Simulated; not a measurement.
## Pressure against volume in Sc5As3

It was reached by relaxing an invented guess, and it needn't be the stable form of this composition.

The calculation used DFT PBE, scalar-relativistic, plane waves, PAW. The final run on the 16-atom cell used 420 eV, a Γ-centred 6×6×6 mesh, 0.10 eV smearing and no spin polarisation.

```yaml
crystal:
  lattice:
    - [7.95709, 0.00000, 0.00000]
    - [-3.97855, 6.89104, 0.00000]
    - [0.00000, 0.00000, 5.69472]
  atoms:
    - { symbol: Sc, position: [0.75053, 0.75053, 0.25000] }
    - { symbol: Sc, position: [0.24947, 0.00000, 0.25000] }
    - { symbol: Sc, position: [0.00000, 0.24947, 0.25000] }
    - { symbol: Sc, position: [0.24947, 0.24947, 0.75000] }
    - { symbol: Sc, position: [0.00000, 0.75053, 0.75000] }
    - { symbol: Sc, position: [0.75053, 0.00000, 0.75000] }
    - { symbol: Sc, position: [0.66667, 0.33333, 0.00000] }
    - { symbol: Sc, position: [0.33333, 0.66667, 0.50000] }
    - { symbol: Sc, position: [0.33333, 0.66667, 0.00000] }
    - { symbol: Sc, position: [0.66667, 0.33333, 0.50000] }
    - { symbol: As, position: [0.61427, 0.00000, 0.25000] }
    - { symbol: As, position: [0.00000, 0.61427, 0.25000] }
    - { symbol: As, position: [0.38573, 0.38573, 0.25000] }
    - { symbol: As, position: [0.00000, 0.38573, 0.75000] }
    - { symbol: As, position: [0.38573, 0.00000, 0.75000] }
    - { symbol: As, position: [0.61427, 0.61427, 0.75000] }
```

The cell was set to several volumes, with shape and atoms relaxed at each where symmetry leaves them free. Pressure is positive in compression, and energies count from the lowest row. No row has a gap on its mesh.

```csv
row,V (Å³/atom),P (GPa),ΔE (meV/atom)
1,17.174,14.77,96.4
2,17.760,10.16,51.1
3,18.345,?,?
4,18.931,2.87,5.0
5,19.516,0.00,0.0
6,20.102,-2.46,4.7
7,20.687,-4.56,17.6
8,21.468,-6.85,45.7
```

Problem. Find B = −V·ΔP/ΔV from rows 4 and 6 and from rows 1 and 2, and from the two its slope B′ and its value B0 at zero pressure.

Solution. Rows 4 and 6 give −(18.931 + 20.102)/2 × (-2.46 − (2.87))/(20.102 − 18.931) = 88.8 GPa at a mean pressure of 0.21 GPa. Rows 1 and 2 give −(17.174 + 17.760)/2 × (10.16 − (14.77))/(17.760 − 17.174) = 137.4 GPa at a mean pressure of 12.46 GPa. So B′ = (137.4 − 88.8)/(12.46 − (0.21)) = 3.97 and B0 = 88.8 − 3.97 × (0.21) = 88.0 GPa. A third-order Birch–Murnaghan fit to all the energies gives B0 = 88.3 GPa and B′ = 4.2.

Problem. Estimate the pressure and energy of row 3.

Solution. From row 5, V0 = 19.516 × (1 + (0.00)/88.0) = 19.516 Å³/atom. Murnaghan's form P = (B0/B′)·[(V0/V)^B′ − 1] gives (88.0/3.97) × [(19.516/18.345)^3.97 − 1] = 6.17 GPa; the computed pressure is 6.23 GPa, so the estimate is off by -0.06 GPa. The work of compression from row 4, with the mean of the two pressures, gives ΔE = 5.0 + (6.17 + 2.87)/2 × (18.931 − 18.345)/160.2 × 1000 = 21.5 meV/atom (1 eV/Å³ = 160.2 GPa); the computed value is 21.5 meV/atom.

The cell is a metal run without spin; a magnetic state may lie lower. All volumes keep the k mesh of the relaxed cell. A later test with randomly moved atoms came back to the same energy, though modes that don't fit the test's cell weren't probed.

Wall time of the runs with 16 atoms in the input, where recorded: PBE cell relaxation (2 runs), 58 s to 2.7 min each; PBE fixed-volume relaxation (7 runs), 2.3 to 3.1 min each. They ran on one thread of Intel Xeon 6975P-C (Granite Rapids). Launch command: `dft run input.yaml --threads 1 --pin off --max-ram 2560MiB --backend cpu --events-out ev --progress --plain --runs-dir out`. The times give a sense of scale, and aren't a controlled comparison. The hosts were shared, so the times are rough. The program was a development build.
